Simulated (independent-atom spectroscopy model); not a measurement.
Calculated with the Sherman equation for a thick sample under monochromatic light: primary fluorescence only, ideal detector. Only a fixed set of main lines is modelled (Kα, Kβ; from Sc Lℓ, Lη, Lα, Lβ1-4,6,15, Lγ1-3; from Gd Mα and Mβ, which are rough), and Siegbahn partners within 80 eV are merged at their weighted mean. Lines under 1 keV or 0.3 % are left out. Conditions: 8.048 keV photons, incidence 45°, take-off 45° from the surface.

Q: Which composition gives this spectrum?

```
energy (keV)  relative intensity
       2.622                43.0
       2.816                 3.9
       4.089               100.0
       4.460                15.2
```

A. Sc₇Cl₁₀
B. ScCl₃
C. Sc₇Cl₂₀
D. ScCl

A: A. Assignments: 2.622 Cl Kα1,2, 2.816 Cl Kβ1,3, 4.089 Sc Kα1,2, 4.460 Sc Kβ1,3. In a thick sample the intensity ratios also depend on absorption in the matrix, so the composition follows only by matching a full calculation.
